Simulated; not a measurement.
Geometry optimisation: input, command and trajectory.

```yaml
crystal:
  lattice:
    - [3.987932786, 0.0, 0.0]
    - [0.0, 3.987932786, 0.0]
    - [0.0, 0.0, 3.946942403]
  atoms:
    - { symbol: Al, position: [0.0, 0.5, 0.5] }
    - { symbol: Al, position: [0.5, 0.0, 0.5] }
    - { symbol: Al, position: [0.5, 0.5, 0.0] }
    - { symbol: Ga, position: [0.0, 0.0, 0.0] }
basis:
  ecutwfc: 420
kpoints:
  mp_grid: { grid: [4, 4, 4] }
hamiltonian:
  xc: pbe
scf:
  occupations: { method: gaussian, width: 0.1 }
  lower_state_search: "off"
output:
  forces: true
  stress: true
  eigenvalues: true
relax:
  adjacent_minimum: "off"
  f_tol: 0.04
  max_steps: 70
  cell: { stress_tol: 0.4 }
```

```bash
dft run input.yaml --threads 1 --pin off --max-ram 2560MiB --backend cpu --events-out ev --progress --plain --runs-dir out
```

The calculation used an electronic-structure code, DFT PBE, scalar-relativistic, plane waves, PAW.

Of 5 frames 5 are shown, positions in Å and forces in eV/Å; the SCF threshold varies from step to step. Steps run on the plane waves of an earlier cell, with a Pulay correction in the pressure. The basis is chosen afresh for the last frame, the zero of the energies, and at times for earlier ones too; energy and pressure step there, also at an unchanged geometry.

```xyz
4
Lattice="3.9879 0.0000 0.0000 0.0000 3.9879 0.0000 0.0000 0.0000 3.9469" Properties=species:S:1:pos:R:3:forces:R:3 pbc="T T T" step=1 free_energy_over_end_meV_per_atom=24.23 pressure_GPa=6.38
Al    0.0000    1.9940    1.9735    0.0000    0.0000    0.0000
Al    1.9940    0.0000    1.9735    0.0000    0.0000    0.0000
Al    1.9940    1.9940    0.0000    0.0000    0.0000    0.0000
Ga    0.0000    0.0000    0.0000    0.0000    0.0000    0.0000
4
Lattice="4.1189 0.0000 0.0000 0.0000 4.1189 0.0000 0.0000 0.0000 4.0119" Properties=species:S:1:pos:R:3:forces:R:3 pbc="T T T" step=2 free_energy_over_end_meV_per_atom=2.74 pressure_GPa=-0.51
Al    0.0000    2.0594    2.0059    0.0000    0.0000    0.0000
Al    2.0594    0.0000    2.0059    0.0000    0.0000    0.0000
Al    2.0594    2.0594    0.0000    0.0000    0.0000    0.0000
Ga    0.0000    0.0000    0.0000    0.0000    0.0000    0.0000
4
Lattice="4.0994 0.0000 0.0000 0.0000 4.0994 0.0000 0.0000 0.0000 4.0278" Properties=species:S:1:pos:R:3:forces:R:3 pbc="T T T" step=3 free_energy_over_end_meV_per_atom=1.68 pressure_GPa=0.01
Al    0.0000    2.0497    2.0139    0.0000    0.0000    0.0000
Al    2.0497    0.0000    2.0139    0.0000    0.0000    0.0000
Al    2.0497    2.0497    0.0000    0.0000    0.0000    0.0000
Ga    0.0000    0.0000    0.0000    0.0000    0.0000    0.0000
4
Lattice="4.0817 0.0000 0.0000 0.0000 4.0817 0.0000 0.0000 0.0000 4.0676" Properties=species:S:1:pos:R:3:forces:R:3 pbc="T T T" step=4 free_energy_over_end_meV_per_atom=0.74 pressure_GPa=-0.01
Al    0.0000    2.0409    2.0338    0.0000    0.0000    0.0000
Al    2.0409    0.0000    2.0338    0.0000    0.0000    0.0000
Al    2.0409    2.0409    0.0000    0.0000    0.0000    0.0000
Ga    0.0000    0.0000    0.0000    0.0000    0.0000    0.0000
4
Lattice="4.0817 0.0000 0.0000 0.0000 4.0817 0.0000 0.0000 0.0000 4.0676" Properties=species:S:1:pos:R:3:forces:R:3 pbc="T T T" step=5 free_energy_over_end_meV_per_atom=0.00 pressure_GPa=0.04
Al    0.0000    2.0409    2.0338    0.0000    0.0000    0.0000
Al    2.0409    0.0000    2.0338    0.0000    0.0000    0.0000
Al    2.0409    2.0409    0.0000    0.0000    0.0000    0.0000
Ga    0.0000    0.0000    0.0000    0.0000    0.0000    0.0000
```

The start puts this composition into another compound's structure type, which needn't suit it. At the end the space group is Pm-3m (tolerance 0.05 Å).

The run took 7.9 s on 1 thread of Arm Neoverse V1, on a shared host, peak memory 0.32 GiB.

The k mesh is coarse.